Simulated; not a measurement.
How far is this TePt from the hull?

These are results of DFT PBE, scalar-relativistic, plane waves, PAW, not measurements. Settings: cutoff 420 eV, Γ-centred meshes spaced at most about 0.3 Å⁻¹, and about 0.25 Å⁻¹ or finer for metals (2π included), Gaussian smearing. No spin polarisation.

Energies over the elements count from the elements' standard structures at the same level, with no fitted energy shifts.

Temperature and zero-point effects are left out. Weakly bound directions are ill-defined at this level, which has no dispersion term (P4mm, R-3m), and this can change margins and order among such cells. Spin–orbit coupling, which can matter for Pt and Te, is left out. The reference form of Te is held partly by dispersion forces, which this level lacks.

The competitors are the elements and 4 reference phases of this chemical system (from databases or known types: Te2Pt, Te3Pt2, Te4Pt3, TePt), relaxed at the same level; other known phases may be missing.

The candidate was reached from: random cell.

```cif
data_structure
_symmetry_space_group_name_H-M 'P4mm'
_symmetry_Int_Tables_number 99
_cell_length_a 3.5711
_cell_length_b 3.5711
_cell_length_c 4.4815
_cell_angle_alpha 90.000
_cell_angle_beta 90.000
_cell_angle_gamma 90.000
_cell_volume 57.15
loop_
_atom_site_label
_atom_site_type_symbol
_atom_site_symmetry_multiplicity
_atom_site_Wyckoff_symbol
_atom_site_fract_x
_atom_site_fract_y
_atom_site_fract_z
_atom_site_occupancy
Te1 Te 1 b 0.50000 0.50000 0.71892 1
Pt1 Pt 1 a 0.00000 0.00000 0.52202 1
```

Question: Where does it stand against these competitors?

Answer: Not the lowest form: another structure of the same formula lies lower. Its formation energy is 0.104 eV/atom. The lowest competing phase at this composition is this:

```
phase     space group             source  share of atoms  ΔE_f (eV/atom)
 TePt  R-3m (No. 166)  Materials Project          1.0000          -0.334
```

The candidate lies 0.44 eV/atom above this phase. The candidate matches no cell in the subsets of the Crystallography Open Database and the Materials Project at hand. A phase this far over the hull is unlikely to be made.
